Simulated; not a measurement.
## Vacancy hop by nudged elastic band: SrMg2Sb2

Launch command:

```bash
dft run input.yaml --threads 4 --pin off --max-ram 8192MiB --backend cpu --events-out ev --progress --plain --runs-dir out
```

input.yaml:

```yaml
crystal:
  lattice:
    - [9.50719446, 2.6e-07, 0.0]
    - [-4.753598, 8.23347147, 0.0]
    - [0.0, 0.0, 7.91929]
  atoms:
    - { symbol: Mg, position: [0.16477293, 0.33334809, 0.62597089] }
    - { symbol: Mg, position: [0.33079144, 0.16341848, 0.37406303] }
    - { symbol: Sb, position: [0.16454574, 0.32997465, 0.2593144] }
    - { symbol: Sb, position: [0.32936276, 0.16375035, 0.74133249] }
    - { symbol: Sr, position: [-0.00195553, 0.00109026, 0.00120799] }
    - { symbol: Mg, position: [0.166623, 0.83269024, 0.62513426] }
    - { symbol: Mg, position: [0.33313115, 0.66567584, 0.36874071] }
    - { symbol: Sb, position: [0.1659293, 0.83515632, 0.2565144] }
    - { symbol: Sb, position: [0.33336013, 0.66619423, 0.74508405] }
    - { symbol: Sr, position: [-3.197e-05, 0.49959129, 0.0010188] }
    - { symbol: Mg, position: [0.66385031, 0.3298566, 0.62857542] }
    - { symbol: Mg, position: [0.83015047, 0.1685671, 0.37283385] }
    - { symbol: Sb, position: [0.66578987, 0.33033862, 0.25566592] }
    - { symbol: Sb, position: [0.82890749, 0.16449828, 0.74531029] }
    - { symbol: Sr, position: [0.50270171, -0.00029065, -0.00039502] }
    - { symbol: Mg, position: [0.8314973, 0.66800134, 0.37365138] }
    - { symbol: Sb, position: [0.66853122, 0.83508733, 0.25678865] }
    - { symbol: Sb, position: [0.83534126, 0.67187076, 0.74510208] }
    - { symbol: Sr, position: [0.49814963, 0.49863527, 0.00094425] }
kpoints:
  mp_grid: { grid: [2, 2, 2] }
magnetization:
  spin_polarized: false
scf:
  occupations: { method: gaussian, width: 0.1 }
hamiltonian:
  pseudopotentials: { kind: paw }
  xc: pbe
basis:
  ecutwfc: 420
neb:
  images: 3
  relax_end_points: true
  climbing: true
  f_tol: 0.05
  max_iterations: 40
  order_check: false
  final_atoms:
    - { symbol: Mg, position: [0.16477293, 0.33334809, 0.62597089] }
    - { symbol: Mg, position: [0.33079144, 0.16341848, 0.37406303] }
    - { symbol: Sb, position: [0.16454574, 0.32997465, 0.2593144] }
    - { symbol: Sb, position: [0.32936276, 0.16375035, 0.74133249] }
    - { symbol: Sr, position: [-0.00195553, 0.00109026, 0.00120799] }
    - { symbol: Mg, position: [0.166623, 0.83269024, 0.62513426] }
    - { symbol: Mg, position: [0.33313115, 0.66567584, 0.36874071] }
    - { symbol: Sb, position: [0.1659293, 0.83515632, 0.2565144] }
    - { symbol: Sb, position: [0.33336013, 0.66619423, 0.74508405] }
    - { symbol: Sr, position: [-3.197e-05, 0.49959129, 0.0010188] }
    - { symbol: Mg, position: [0.66385031, 0.3298566, 0.62857542] }
    - { symbol: Mg, position: [0.66262005, -0.17181824, 0.62741846] }
    - { symbol: Sb, position: [0.66578987, 0.33033862, 0.25566592] }
    - { symbol: Sb, position: [0.82890749, 0.16449828, 0.74531029] }
    - { symbol: Sr, position: [0.50270171, -0.00029065, -0.00039502] }
    - { symbol: Mg, position: [0.8314973, 0.66800134, 0.37365138] }
    - { symbol: Sb, position: [0.66853122, 0.83508733, 0.25678865] }
    - { symbol: Sb, position: [0.83534126, 0.67187076, 0.74510208] }
    - { symbol: Sr, position: [0.49814963, 0.49863527, 0.00094425] }
```

Origin of the cell: a database entry, scaled a little.

The cell is 2×2×1 cells of SrMg2Sb2 with one Mg taken out; atom 12 (Mg) hops into the empty site, 3.45 Å away before the end points are relaxed. All atoms were shaken by about 0.02 Å first.

Output (shortened):

```
SCF iter   1: F=—  HF=-79532.003124 eV  Δρ=2.55e-3  dr2=2.48e-1  defer=14
SCF iter   2: F=—  HF=-79531.970910 eV  Δρ=1.44e-3  dr2=6.42e-2  defer=120
SCF iter   3: F=—  HF=-79531.961301 eV  Δρ=8.99e-4  dr2=2.14e-2  defer=120
[… 4 lines left out …]
SCF iter   8: F=—  HF=-79531.958280 eV  Δρ=1.45e-5  dr2=5.56e-6  defer=39
SCF iter   9: F=—  HF=-79531.958279 eV  Δρ=6.47e-6  dr2=7.34e-7  defer=39
SCF iter  10: F=-79531.958279 eV  HF=-79531.958279 eV  Δρ=2.74e-6  dr2=8.80e-8
NEB iter   1: max|band force component| = 2.172e0 eV/Å  barrier→ = 1.2903 eV  barrier← = 1.2902 eV  Δτ_max = 0.2000 Å  (55 SCF iters)
NEB iter   2: max|band force component| = 3.497e-1 eV/Å  barrier→ = 0.7038 eV  barrier← = 0.7037 eV  CI = image 2  Δτ_max = 0.0462 Å  (29 SCF iters)
NEB iter   3: max|band force component| = 1.109e-1 eV/Å  barrier→ = 0.6679 eV  barrier← = 0.6678 eV  CI = image 2  Δτ_max = 0.0213 Å  (25 SCF iters)
NEB iter   4: max|band force component| = 9.475e-3 eV/Å  barrier→ = 0.6634 eV  barrier← = 0.6633 eV  CI = image 2  Δτ_max = 0.0000 Å  (23 SCF iters)
--- NEB band (5 images, 4 band iterations, 132 SCF iterations, 70 more in tests of the images' electronic states and relaxations of end points) ---
  forward barrier  = 0.663432 eV
  backward barrier = 0.663314 eV
  lagrangian_above_aufbau_ev (what the smearing adds, to first order; not taken off the barriers): saddle image -0.025986 eV, end points -0.034658 and -0.034780 eV
  climbing image's point = of an order that was not read
  energies are F+E_penalty+E_count in eV, relative to image 0
  image     s (Å)  Δ vs image 0  max|band force component| (eV/Å)
      0    0.0000      0.000000                                 —
      1    0.8271      0.314838                          6.187e-3
  *   2    1.6539      0.663432                          9.475e-3
      3    2.4834      0.313398                          6.987e-3
      4    3.3131      0.000117                                 —
```

The converged band:

```tsv
image	path over all atoms (Å)	ΔF (eV)	Mg x	y	z (Å)
0	0.00	0.000	7.12	1.26	3.00
1	0.83	0.315	7.12	0.66	3.46
2	1.65	0.663	7.12	-0.01	3.96
3	2.48	0.313	7.12	-0.67	4.47
4	3.31	0.000	7.12	-1.27	4.92
```

Highest image (2), forces in eV/Å:

```xyz
19
Lattice="9.507 0.000 0.000 -4.754 8.233 0.000 0.000 0.000 7.919" Properties=species:S:1:pos:R:3:forces:R:3 pbc="T T T" image=2
Mg   -0.072    2.770    4.958   -0.004   -0.005   -0.001
Mg    2.369    1.405    2.942    0.000   -0.003    0.004
Sb   -0.070    2.691    2.062   -0.002   -0.003    0.000
Sb    2.369    1.363    5.853    0.000   -0.002   -0.003
Sr    0.009   -0.006    0.002    0.003    0.000    0.000
Mg   -2.385    6.818    4.981    0.000    0.003   -0.004
Mg    0.056    5.453    2.964    0.004    0.005    0.001
Sb   -2.385    6.860    2.070    0.000    0.002    0.003
Sb    0.054    5.532    5.861    0.002    0.003    0.000
Sr   -2.385    4.202    0.067    0.000    0.001   -0.001
Mg    4.809    2.770    4.958    0.004   -0.005   -0.001
Mg    7.122   -0.006    3.961    0.000    0.000    0.000
Sb    4.808    2.691    2.062    0.002   -0.003    0.000
Sb    7.122    1.523    6.161    0.000    0.009    0.006
Sr    4.729   -0.006    0.002   -0.003    0.000    0.000
Mg    4.682    5.453    2.964   -0.004    0.005    0.001
Sb    2.369    6.699    1.762    0.000   -0.009   -0.005
Sb    4.684    5.532    5.861   -0.002    0.003    0.000
Sr    2.369    4.021   -0.064    0.000   -0.002    0.000
```

Barrier of this path: 0.66 eV forwards, 0.66 eV backwards, after 4 band iterations.

Caveats: no spin-orbit coupling, though heavy elements are present; the k mesh is coarse if the cell is a metal; a small cell with a neutral vacancy and no spin, whose shape can make like sites unlike; the cell is held at a rescaled volume, and strain moves barriers; the hop was drawn among near neighbours and need not be the easiest path; few images and a loose tolerance, and neither the top nor the ends were tested for their order.

The run took 4.6 min on 4 threads of Intel(R) Xeon(R) Platinum 8488C (Sapphire Rapids), with other jobs on the host, peak memory 3.3 GiB, from the program's own first density.
